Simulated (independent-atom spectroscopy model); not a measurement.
## X-ray reflectivity of CoSi₂ / In / SrTiO₃

Calculated: specular X-ray reflectivity by Parratt recursion with Névot-Croce roughness and Henke factors; no beam divergence or background; θ is the grazing angle of incidence, not 2θ. Photon energy 8047.8 eV; layers from the top.

```
 layer  density (g/cm³)  thickness (nm)  roughness of its top (nm)
 CoSi₂              4.9            15.1                       0.14
    In             6.63             8.8                       0.86
SrTiO₃             5.12       substrate                       0.88
```

| θ (°) | log₁₀ R |
| --- | --- |
| 0.09 | -0.02 |
| 0.13 | -0.03 |
| 0.17 | -0.05 |
| 0.21 | -0.06 |
| 0.25 | -0.09 |
| 0.29 | -0.16 |
| 0.33 | -0.54 |
| 0.37 | -1.59 |
| 0.41 | -1.08 |
| 0.45 | -1.31 |
| 0.49 | -1.95 |
| 0.53 | -2.23 |
| 0.57 | -2.11 |
| 0.61 | -2.24 |
| 0.65 | -2.37 |
| 0.69 | -2.37 |
| 0.73 | -2.48 |
| 0.77 | -2.81 |
| 0.81 | -3.13 |
| 0.85 | -2.96 |
| 0.89 | -2.83 |
| 0.93 | -2.92 |
| 0.97 | -3.15 |
| 1.01 | -3.31 |
| 1.05 | -3.34 |
| 1.09 | -3.40 |
| 1.13 | -3.51 |
| 1.17 | -3.52 |
| 1.21 | -3.48 |
| 1.25 | -3.52 |
| 1.29 | -3.68 |
| 1.33 | -3.85 |
| 1.37 | -3.88 |
| 1.41 | -3.84 |
| 1.45 | -3.85 |
| 1.49 | -3.93 |
| 1.53 | -4.00 |
| 1.57 | -4.05 |
| 1.61 | -4.10 |
| 1.65 | -4.17 |
| 1.69 | -4.23 |
| 1.73 | -4.23 |
| 1.77 | -4.24 |
| 1.81 | -4.29 |
| 1.85 | -4.36 |
| 1.89 | -4.42 |
| 1.93 | -4.45 |
| 1.97 | -4.48 |
| 2.01 | -4.51 |
| 2.05 | -4.55 |
| 2.09 | -4.58 |
| 2.13 | -4.62 |
| 2.17 | -4.66 |
| 2.21 | -4.70 |
| 2.25 | -4.74 |
| 2.29 | -4.77 |
| 2.33 | -4.79 |
| 2.37 | -4.83 |
| 2.41 | -4.86 |
| 2.45 | -4.90 |

The reflectivity stays below one half from 0.33° on. Away from its ends the grid shows 5 minima deeper than 0.02 in log₁₀ R, and log₁₀ R is -4.9 at 2.45°.
